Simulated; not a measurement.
Here is the system:

NiO:
```cif
data_Ni2O2
_chemical_formula_sum 'Ni2 O2'
_space_group_name_H-M_alt 'P 1'
_space_group_IT_number 1
_cell_length_a 3.61024
_cell_length_b 3.61024
_cell_length_c 3.61024
_cell_angle_alpha 60.000
_cell_angle_beta 60.000
_cell_angle_gamma 60.000
loop_
_space_group_symop_operation_xyz
  'x, y, z'
loop_
_atom_site_label
_atom_site_type_symbol
_atom_site_fract_x
_atom_site_fract_y
_atom_site_fract_z
_atom_site_occupancy
Ni1 Ni 0.00000 0.00000 0.00000 1
O1 O 0.25000 0.25000 0.25000 1
Ni2 Ni 0.50000 0.50000 0.50000 1
O2 O 0.75000 0.75000 0.75000 1
```
The run is spin-polarised.

This is the PBEsol-relaxed structure.

All from the unnamed program at the PBEsol level (PAW), unless another level is named. Predict the magnetic order.

antiferromagnetic.

Space group Pm-3m (CsCl type). A made-up cell: these elements were put on the sites of a structure type; neither database checked (COD, Materials Project) lists it. It is not the phase usual at ambient conditions (space group No. 225). The cell was relaxed with PBEsol under the symmetry of its start, as lowered by the spin order; whether a distortion lowers the energy is not shown. Spin order of the final state: antiferromagnetic, chosen from 3 collinear starts compared on coarse meshes (ties went to the first, and starts can fall back to one state), not a proven ground state. No Hubbard U is applied.

Potentials: the later of the program's two PAW sets.
